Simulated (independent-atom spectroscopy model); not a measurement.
## X-ray fluorescence of Pr₃CuGeS₇

Material: Pr₃CuGeS₇, density 4.835 g/cm³ (from a DFT-relaxed cell). Calculated with the Sherman equation for a thick sample under monochromatic light: primary fluorescence only, ideal detector. Only a fixed set of main lines is modelled (Kα, Kβ; from Sc Lℓ, Lη, Lα, Lβ1-4,6,15, Lγ1-3; from Gd Mα and Mβ, which are rough), and Siegbahn partners within 80 eV are merged at their weighted mean. Lines under 1 keV or 0.3 % are left out.

Input settings:

```yaml
task: "xrf"
elements: ["Pr", "Cu", "Ge", "S"]
counts: [3, 1, 1, 7]
density: 4.835   # g/cm^3
photon_energy: 8.048   # keV
incidence_angle: 60   # deg
take_off_angle: 40   # deg
```

Conditions: 8.048 keV photons, incidence 60°, take-off 40° from the surface.

| energy (keV) | assignment | relative intensity | depth (μm) |
| --- | --- | --- | --- |
| 2.307 | S Kα1,2 | 5.6 | 0.82 |
| 2.464 | S Kβ1,3 | 0.40 | 0.95 |
| 4.453 | Pr Lℓ | 3.2 | 2.3 |
| 4.929 | Pr Lη | 1.5 | 2.7 |
| 5.031 | Pr Lα1,2 | 100.0 | 2.8 |
| 5.489 | Pr Lβ1 | 62.5 | 3.2 |
| 5.497 | Pr Lβ4 | 7.0 | 3.2 |
| 5.593 | Pr Lβ3 | 10.9 | 3.3 |
| 5.660 | Pr Lβ6 | 1.1 | 3.3 |
| 5.851 | Pr Lβ2,15 | 20.5 | 3.5 |
| 6.327 | Pr Lγ1 | 8.7 | 2.7 |
| 6.610 | Pr Lγ2,3 | 3.2 | 2.4 |

The depth is the 1/e sampling depth of each line in this geometry.

No peak is listed for Cu, Ge: its lines are not excited, lie outside the range or fall under the cut.
